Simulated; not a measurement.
The relaxed structure here is a generated cell of WC: the first start was made by placing the elements on the sites of a structure type, and the end was not matched to a known phase here, so it may be hypothetical. Known forms of WC include space group No. 187.

One stationary structure of WC. Space group Pm-3m (No. 221), CsCl type. Level of theory: PBEsol (plane waves to 420 eV, PAW, scalar-relativistic).

```cif
data_CW
_chemical_formula_sum 'W1 C1'
_space_group_name_H-M_alt 'P 1'
_space_group_IT_number 1
_cell_length_a 2.70307
_cell_length_b 2.70307
_cell_length_c 2.70307
_cell_angle_alpha 90.000
_cell_angle_beta 90.000
_cell_angle_gamma 90.000
loop_
_space_group_symop_operation_xyz
  'x, y, z'
loop_
_atom_site_label
_atom_site_type_symbol
_atom_site_fract_x
_atom_site_fract_y
_atom_site_fract_z
_atom_site_occupancy
W1 W 0.00000 0.00000 0.00000 1
C1 C 0.50000 0.50000 0.50000 1
```

```yaml
volume_per_atom: 9.88 Å³
band_gap: zero (metallic)
Density of states at the Fermi level: about 0.33 states/eV/atom (0.05 eV Fermi–Dirac broadening, 17×17×17 k-mesh)
shortest_distances: C–W 2.34 Å; W–W 2.70 Å; C–C 2.70 Å
k-mesh: 17×17×17
```

Band energies at high-symmetry points (eV from the Fermi level; labels of this space group; no spin-orbit coupling), from −5 eV up to 2.6 eV:

```tsv
point	energies
Γ	0.01 0.01 0.01
X	-4.23 -3.57 -3.57
M	-4.61 -4.61 -4.31 -0.13 -0.13 1.17
R	–
```

No spin polarisation in the result.

The run could not lose the symmetry of its start: the end is stationary, and may be a saddle point rather than a minimum.

All atoms sit on sites fixed by symmetry, so only the cell could relax.
